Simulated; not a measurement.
ZrIr:
```xyz
4
Lattice="1.5708 -5.0705 0.0000 1.5708 5.0705 0.0000 0.0000 0.0000 4.4640" Properties=species:S:1:pos:R:3 pbc="T T T"
Zr     1.5708    -1.4531     1.1160
Ir     1.5708    -4.1424     1.1160
Zr     1.5708     1.4531     3.3480
Ir     1.5708     4.1424     3.3480
```

Relaxed with PBEsol. Special points in fractions of this cell's reciprocal vectors: Γ (0.000, 0.000, 0.000); Y (-0.500, 0.500, 0.000); C0 (-0.274, 0.726, 0.000); Σ0 (0.274, 0.274, 0.000); Z (0.000, 0.000, 0.500); A0 (0.274, 0.274, 0.500); E0 (-0.274, 0.726, 0.500); T (-0.500, 0.500, 0.500); S (0.000, 0.500, 0.000); R (0.000, 0.500, 0.500).

Question: List the band energies nearest the Fermi level at these points for DFT-PBEsol with PAW potentials.

Answer: In eV from the Fermi level; about four levels below and three above (degenerate sets whole), none deeper than 8.9 eV; points with the same levels are listed once.

| k | below | above |
|---|---|---|
| Γ | -1.92 -1.19 -1.04 -0.18 | 1.09 1.44 1.87 |
| Y | -1.91 -1.60 -1.45 -0.43 | 0.83 0.91 1.69 |
| C0 | -1.38 -1.30 -1.16 -0.53 | 0.74 1.22 1.59 |
| Z | -1.14 -1.14 -0.65 -0.65 | 1.27 1.27 1.96 1.96 |
| A0 | -2.04 -2.04 -0.44 -0.44 | 0.67 0.67 1.66 1.66 |
| T | -1.34 -1.34 -0.89 -0.89 | 0.70 0.70 2.76 2.76 |
| S | -1.72 -1.29 -0.60 -0.31 | 0.30 1.45 1.47 |
| R | -3.20 -3.20 -1.63 -1.63 | 0.10 0.10 0.60 0.60 |

Space group Cmcm. The start of the workflow was typed in or built on a structure type; the Crystallography Open Database copy checked does not list it. COD files the formula under space group No. 221, so this cell is another polymorph or a model. Whether it is the stable phase at ambient conditions was not checked. The cell was relaxed with PBEsol under the symmetry of its start; its stability against distortions is not shown here. No spin polarisation was allowed. Scalar-relativistic: spin–orbit coupling is off unless named, which matters more the heavier the elements.

Potentials: the earlier of the program's two PAW sets. The files were generated under PBE; for other functionals the program regenerates the frozen cores, and for LDA and PBEsol the local potential too.
